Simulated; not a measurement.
**Quadrupolar parameters in MgV2PbO2F8**

The cell is a computed structure from the Materials Project (it need not be an observed phase), ions relaxed with PBE at fixed cell.

```
Mg V Pb O F
1.0
     5.47101    0.00000    0.00000
    -2.67485    6.07410    0.00000
    -0.75668   -2.51205    7.30068
Mg V Pb O F
1 2 1 2 8
Direct
  0.00000 0.00000 0.50000
  0.38834 0.70934 0.28482
  0.61166 0.29066 0.71518
  0.00000 0.00000 0.00000
  0.28577 0.43607 0.18186
  0.71423 0.56393 0.81814
  0.27717 0.83369 0.11616
  0.72283 0.16631 0.88384
  0.76024 0.89432 0.24775
  0.23976 0.10568 0.75225
  0.62256 0.79408 0.51936
  0.37744 0.20592 0.48064
  0.11827 0.74476 0.41014
  0.88173 0.25524 0.58986
```

Atom numbers follow the list; atoms alike are taken as one site, whose name carries the number of the first.

Level of theory: DFT, PBE+U (U = 2.1 eV on V d), plane waves and PAW, scalar-relativistic, collinear spin, 420 eV cutoff, Γ-centred 4×4×3 k-points, Fermi–Dirac smearing 0.02 eV. Start moments as typed (μB): 0 1 -1 0 0 0 0 0 0 0 0 0 0 0 by atom.

Conventions: |V_zz| ≥ |V_yy| ≥ |V_xx|, η = (V_xx − V_yy)/V_zz, C_Q = eQV_zz/h.

Mg-25: I = 5/2, Q = 199.4 mb; 51V: I = 7/2, Q = -52.00 mb; ¹⁷O: I = 5/2, Q = -25.58 mb. Nuclear quadrupole moments: year-2017 set (Pyykkö).

```
site  atoms (order as listed)                                                     first shell  V_zz (10²¹ V/m²)     η  C_Q (MHz)
  Mg                        1                                              6 F at 2.01–2.03 Å              1.33  0.98       6.39
   V                     2, 3                               1 O at 1.61 Å, 4 F at 1.89–2.00 Å              6.11  0.62      -7.68
  Pb                        4                               4 F at 2.43–2.52 Å, 2 O at 2.58 Å            -15.18  0.39          –
   O                     5, 6                              1 V at 1.61 Å; also 1 Pb at 2.58 Å              1.42  0.77     -0.876
  F7                     7, 8                       1 V at 1.89 Å, 1 Pb at 2.43 Å, angle 153°              9.89  0.25          –
  F9                    9, 10  1 V at 2.00 Å, 1 Mg at 2.02 Å, angle 102°; also 1 Pb at 2.52 Å              7.25  0.70          –
 F11                   11, 12                       1 V at 1.93 Å, 1 Mg at 2.01 Å, angle 105°              7.52  0.22          –
 F13                   13, 14                       1 V at 1.90 Å, 1 Mg at 2.03 Å, angle 136°              9.72  0.43          –
```

At V V_zz points along its shortest bond, to O (within 9°). At F7 V_zz points along the shorter of its two bonds, to V (within 7°). At F13 V_zz runs parallel to the line that joins its two neighbours (within 11°).

Pb, F have no stable isotope with a ground-state quadrupole moment in the table, so no C_Q is given.

Spin–orbit coupling is left out, which by the program's warning shifts gradients at and beside heavy atoms such as Pb by some per cent, and by up to a factor of two. The magnetic order is the one that the run reached from its start moments, not necessarily the measured one. Where η is near 1 the sign of V_zz means little.

The run took 3.9 min of wall time (3.9 min of CPU time) and 1.1 GiB at its peak, on 1 thread of Arm Neoverse V2 (aarch64; 8 cores open to the job, memory cap 3.0 GiB, no GPU), a shared host with a load of 0.3 a core.
